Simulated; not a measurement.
Volume from PBE minus that from PBE+D3(BJ) (% of the latter), each on its own relaxed cell (plane waves, PAW; no spin–orbit coupling, no Hubbard U), by class (classes overlap):

| class | phases | mean | median | mean absolute | 10th percentile | 90th percentile | share above zero (%) |
|---|---|---|---|---|---|---|---|
| elements | 13 | 4.2 | 4.6 | 4.2 | 2.5 | 5.6 | 100 |
| sulfides, selenides and tellurides | 26 | 17.3 | 18.4 | 17.3 | 4.7 | 25.9 | 100 |
| layered and molecular crystals | 29 | 18.6 | 19.0 | 18.6 | 8.1 | 25.5 | 100 |
| crystals with elements from indium on | 30 | 11.6 | 10.3 | 11.7 | 2.4 | 22.4 | 93 |
| all crystals | 51 | 12.2 | 8.1 | 12.2 | 2.6 | 24.9 | 96 |

Some cases that may be named, with their rank among the 51 from the lowest: TlCl, CsCl type -1.4 % (rank 1); C, diamond 1.2 % (rank 3); Te2Pt, P-3m1 (Te on 2d, Pt on 1a) 7.8 % (rank 25); SnO, P4/nmm (Sn on 2c, O on 2a) 8.1 % (rank 26); MoS2, R3m (Mo on 3a, S on 3a, S on 3a) 26.6 % (rank 49); SiSe2, Ibam (Se on 8j, Si on 4a) 36.3 % (rank 50).

The phases are those computed here (of each formula those with measured values and the lowest at some level), not a balanced benchmark, and neither functional is the truth. Pairs that end in unlike spin orders or unlike minima (c/a over 6 % apart, 30 % for weakly bound crystals), magnets with 4f shells, solids of gases and phases set aside for tests are left out.

1 of the phases carry moments, in the orders computed and without U. 34 are weakly bound layers, chains or molecules. 16 relaxed far from the usual cell at some level.

Relaxed far from the usual cell of the phase: SiSe2, Ibam (Se on 8j, Si on 4a) with PBE. Weakly bound layers, chains or molecules computed without a dispersion correction, so cells and soft constants are ill determined: SnO, P4/nmm (Sn on 2c, O on 2a) with PBE; Te2Pt, P-3m1 (Te on 2d, Pt on 1a) with PBE; MoS2, R3m (Mo on 3a, S on 3a, S on 3a) with PBE; SiSe2, Ibam (Se on 8j, Si on 4a) with PBE. All cells were relaxed under the symmetry of their starts (and spin orders); stability against distortions was not tested throughout. Named crystals with no word on spin ran without spin polarisation. Spin–orbit coupling is left out wherever it is not named.

Potentials: the later of the program's two PAW sets.

The program is a plane-wave DFT code.
